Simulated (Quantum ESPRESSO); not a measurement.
## Electric field gradients in ScOF

```
ScFO
1.0
    5.28435     0.00000     0.00000
    0.00000     4.88297     0.00000
   -0.12819     0.00000     5.74318
Sc O F
4 4 4
Direct
  0.78096   0.50973   0.67074
  0.21904   0.49027   0.32926
  0.21904   0.00973   0.82926
  0.78096   0.99027   0.17074
  0.08180   0.27449   0.60024
  0.91820   0.72551   0.39976
  0.91820   0.77449   0.89976
  0.08180   0.22551   0.10024
  0.42543   0.77436   0.11508
  0.57457   0.22564   0.88492
  0.57457   0.27436   0.38492
  0.42543   0.72564   0.61508
```
The cell comes from the Materials Project (a computed structure). It is ScOF in P2₁/c; whether this form has been observed was not checked. Stability against distortions was not tested. Forces on the atoms reach 0.12 eV/Å at this level. The run has no spin polarisation.

Convention: |Vzz| is the largest principal value, η_Q = (Vxx − Vyy)/Vzz, |C_Q| = |eQVzz/h|. Cores are frozen. Against all-electron runs on small test molecules, this scheme's |Vzz| missed by −11 % on Sc, −2 to +6 % on O, −6 to +4 % (−29 % in KF) on F.

Quadrupole moments taken as inputs (sizes, barn, from the tables of PySCF and pymatgen): ⁴⁵Sc 0.22, ¹⁷O 0.0256.

Problem. What do the calculations give at each independent site (field gradients by the PAW reconstruction of the field gradient on a scalar-relativistic PBE ground state (a modified build of Quantum ESPRESSO, JTH datasets), 22.5 Ha, k-mesh 4×5×4 through Γ)?

Solution. 
| site | site symmetry | Vzz (10²¹ V/m²) | η_Q | ∣C_Q∣ (MHz) |
|---|---|---|---|---|
| Sc (atoms 1, 2, 3, 4) | 1 | 1.96 | 0.68 | 10.4 (⁴⁵Sc) |
| O (atoms 5, 6, 7, 8) | 1 | -1.00 | 0.28 | 0.62 (¹⁷O) |
| F (atoms 9, 10, 11, 12) | 1 | -4.36 | 0.57 | – |
